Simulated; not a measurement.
## Property card for TiPt

TiPt:
```cif
data_PtTi
_chemical_formula_sum 'Pt1 Ti1'
_space_group_name_H-M_alt 'Pm-3m'
_space_group_IT_number 221
_space_group_name_Hall '-P 4 2 3'
_cell_length_a 3.18047
_cell_length_b 3.18047
_cell_length_c 3.18047
_cell_angle_alpha 90.000
_cell_angle_beta 90.000
_cell_angle_gamma 90.000
loop_
_atom_site_label
_atom_site_type_symbol
_atom_site_symmetry_multiplicity
_atom_site_Wyckoff_symbol
_atom_site_fract_x
_atom_site_fract_y
_atom_site_fract_z
_atom_site_occupancy
Pt1 Pt 1 a 0.00000 0.00000 0.00000 1
Ti1 Ti 1 b 0.50000 0.50000 0.50000 1
```

Space group Pm-3m (No. 221), CsCl type; conventional cell a = 3.180 Å, b = 3.180 Å, c = 3.180 Å, α = 90.00°, β = 90.00°, γ = 90.00°.

Method: plane-wave PAW PBE. Structure relaxed to zero pressure with the same functional. Other levels are named where they apply.

**Cell and energy**

| Property | Result |
|---|---|
| Volume per atom | 16.09 Å³ |
| Density | 12.54 g/cm³ |
| Formation energy from the elements (no fitted shifts) | -0.78 eV/atom |

**Electronic structure**

| Quantity | Value |
|---|---|
| Electronic character | metallic (no gap) |
| Density of states at the Fermi level | 1.4 states/eV per atom (mean over ±0.08 eV) |

**Mechanics**

| Quantity | Value |
|---|---|
| Bulk modulus (Birch–Murnaghan fit) | 183 GPa |
| Pressure derivative B′ | 4.5 |

The workflow started from an entry of the Crystallography Open Database (COD). Its standing as an ambient phase is unchecked. The cell was relaxed with PBE under the symmetry of its start; whether a distortion lowers the energy is not shown. The run is not spin-polarised. The references are the lowest solids computed at this level, not always the standard phases. Spin–orbit coupling is left out wherever it is not named.

Potentials: the later of the program's two PAW sets.
